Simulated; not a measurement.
TiRu:
```cif
data_RuTi
_chemical_formula_sum 'Ti1 Ru1'
_space_group_name_H-M_alt 'P 1'
_space_group_IT_number 1
_cell_length_a 3.08119
_cell_length_b 3.08119
_cell_length_c 3.08119
_cell_angle_alpha 90.000
_cell_angle_beta 90.000
_cell_angle_gamma 90.000
loop_
_space_group_symop_operation_xyz
  'x, y, z'
loop_
_atom_site_label
_atom_site_type_symbol
_atom_site_fract_x
_atom_site_fract_y
_atom_site_fract_z
_atom_site_occupancy
Ti1 Ti 0.50000 0.50000 0.50000 1
Ru1 Ru 0.00000 0.00000 0.00000 1
```

This is the PBE-relaxed structure.

All from DFT-PBE with PAW potentials, unless another level is named. Give the formation energy from the elements (no fitted shifts).

-0.75 eV/atom.

And the density of states at the Fermi level?

0.26 states/eV per atom (mean over ±0.08 eV).

Space group Pm-3m (CsCl type). The workflow started from an entry of the Crystallography Open Database (COD). Whether it is the stable phase at ambient conditions was not checked. Symmetry was held in the PBE relaxation; its stability against distortions is not shown here. No spin polarisation was allowed. The references are the lowest solids computed at this level, not always the standard phases. Spin–orbit coupling is left out wherever it is not named.

Potentials: the later of the program's two PAW sets.
